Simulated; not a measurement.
# Ga4HgO and its competing phases

Method: DFT PBE, scalar-relativistic, plane waves, PAW. Settings: cutoff 420 eV, Γ-centred meshes spaced at most about 0.3 Å⁻¹, and about 0.25 Å⁻¹ or finer for metals (2π included), Gaussian smearing. No spin polarisation.

The zero of energy is the elements' standard structures at the same level (O₂ as a molecule); no fitted shifts are applied. The references include crystalline Hg.

Temperature and zero-point effects are left out. These runs have no spin–orbit coupling, which can matter for Hg.

The competitors are the elements and 5 reference phases of this chemical system (from databases or known types: Ga2O, Ga2O3, GaHg3, HgO, HgO2), relaxed at the same level; other known phases may be missing.

The candidate was reached from: HfZrW4 type (F-43m).

```yaml
crystal:
  lattice:
    - [0.00000, 3.85265, 3.85265]
    - [3.85265, 0.00000, 3.85265]
    - [3.85265, 3.85265, 0.00000]
  atoms:
    - { symbol: Ga, position: [0.62565, 0.62565, 0.12304] }
    - { symbol: Ga, position: [0.62565, 0.12304, 0.62565] }
    - { symbol: Ga, position: [0.12304, 0.62565, 0.62565] }
    - { symbol: Ga, position: [0.62565, 0.62565, 0.62565] }
    - { symbol: Hg, position: [0.25000, 0.25000, 0.25000] }
    - { symbol: O, position: [0.00000, 0.00000, 0.00000] }
```

**Question.** Is it stable, and against what?

**Answer.** Not stable. Its formation energy is 0.263 eV/atom. The lowest competing mixture at this composition is this:

```csv
phase,space group,source,share of atoms,ΔE_f (eV/atom)
Ga,-,element,0.5556,-0.0013
Hg,-,element,0.1667,-0.0188
Ga2O3,C2/m (No. 12),Materials Project,0.2778,-1.823
```

The lowest database cells of Ga (-0.0013) and Hg (-0.0188) lie slightly below the reference, hence the non-zero entries.

The mixture lies at -0.510 eV/atom, and the candidate lies 0.77 eV/atom above it. The candidate matches no cell in the subsets of the Crystallography Open Database and the Materials Project at hand. The margin is far too high for a likely synthesis.
